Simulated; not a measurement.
An input:

Input:
```yaml
crystal:
  lattice:
    - [0.0, 3.2337010944, 3.2337010944]
    - [3.2337010944, 0.0, 3.2337010944]
    - [3.2337010944, 3.2337010944, 0.0]
  atoms:
    - { symbol: Ta, position: [0.25, 0.25, 0.25] }
    - { symbol: Ta, position: [0.75, 0.75, 0.75] }
    - { symbol: Ta, position: [0.5, 0.5, 0.5] }
    - { symbol: Re, position: [0.0, 0.0, 0.0] }
kpoints:
  mp_grid: { grid: [11, 11, 11] }
  band_path:
    path:
      - [[0.0, 0.0, 0.0], [0.5, 0.0, 0.5], [0.625, 0.25, 0.625]]  # Γ-X-U
      - [[0.375, 0.375, 0.75], [0.0, 0.0, 0.0], [0.5, 0.5, 0.5], [0.5, 0.25, 0.75], [0.5, 0.0, 0.5]]  # K-Γ-L-W-X
    npoints: 18
hamiltonian:
  xc: r2scan
  pseudopotentials: { kind: paw }
scf:
  n_extra_bands: 8
  convergence: { dr2_threshold: 0.0000000001 }
  occupations: { method: gaussian, width: 0.1 }
checkpoint: { write: metal.run }
output:
  forces: true
  stress: true
  eigenvalues: true
  cutoff_correction: 700 eV
  dos:
    e_range: [-15.0, 12.0]
    de: 0.05
    nscf_kmesh: { grid: [17, 17, 17] }
    projected: { site_lists: { cell: [Re, Ta] } }
```

Q: How many symmetry operations and irreducible k-points will the run report?

A: 48 operations, 56 of 1331 k-points.

Q: With a cutoff of 500 eV, how many plane waves at Γ?

A: 1759.

It took very roughly 50 core-seconds on shared server cores.

Space group Fm-3m. The first step of the workflow began from a Materials Project structure, measured or hypothetical; the Crystallography Open Database copy checked does not list it. With Ta and Re taken as one species the cell has the higher symmetry Im-3m, so it may be an ordered model of a mixed-site phase. Its standing as an ambient phase is unchecked. The r²SCAN relaxation kept the symmetry of its start; its stability against distortions is not shown here. No spin polarisation was allowed. Spin–orbit coupling is left out wherever it is not named.

Potentials: the later of the program's two PAW sets.

The program is a plane-wave DFT code.
